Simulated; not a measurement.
Notes on Ag₅PS₄Cl₂

```
CELL_PARAMETERS angstrom
-7.38879 0.00000 0.00000
0.00000 -5.54656 3.12832
0.00000 5.54656 3.12832
ATOMIC_POSITIONS crystal
Ag 0.50000 0.40090 0.40090
Ag 0.77930 0.68600 0.06360
Ag 0.22070 0.06360 0.68600
Ag 0.22070 0.68600 0.06360
Ag 0.77930 0.06360 0.68600
S 0.00000 0.40870 0.11090
S 0.00000 0.11090 0.40870
P 0.00000 0.45680 0.45680
S 0.22650 0.64480 0.64480
S 0.77350 0.64480 0.64480
Cl 0.50000 0.93990 0.28450
Cl 0.50000 0.28450 0.93990
```

Single point with LDA, no spin polarisation. Cutoff 420 eV, PAW datasets, 4×5×5 Γ-centred k mesh, fermi-dirac filling (width 0.1 eV).

- Formation energy: -0.29 eV an atom against the elements' usual phases (free molecules for gases, crystals otherwise, with no correction for O₂ or N₂), so it is bound against them; other compounds may still compete. Relaxing would lower it.
- Electronic structure: The gap is 1.05 eV, indirect (the least direct gap found is 1.42 eV).
- Stress: The pressure is -4.0 GPa (compression positive), so with the atoms held at these fractions the cell would first shrink.
- Band edges: Within 0.7 eV of the edges, the states project mainly on S p (51 %) and Ag d (33 %) below the gap and on Ag s (46 %), S s (18 %) and S p (15 %) above it.

Origin: a database entry at a rescaled volume.

Time and hardware: the run behind this (12 atoms in its input) took 2.3 min of wall time on one thread of Arm Neoverse V2. Command: `dft run input.yaml --threads 1 --pin off --max-ram 2560MiB --backend cpu --events-out ev --progress --plain --runs-dir out`. The host was shared with other jobs. The program was a development build.
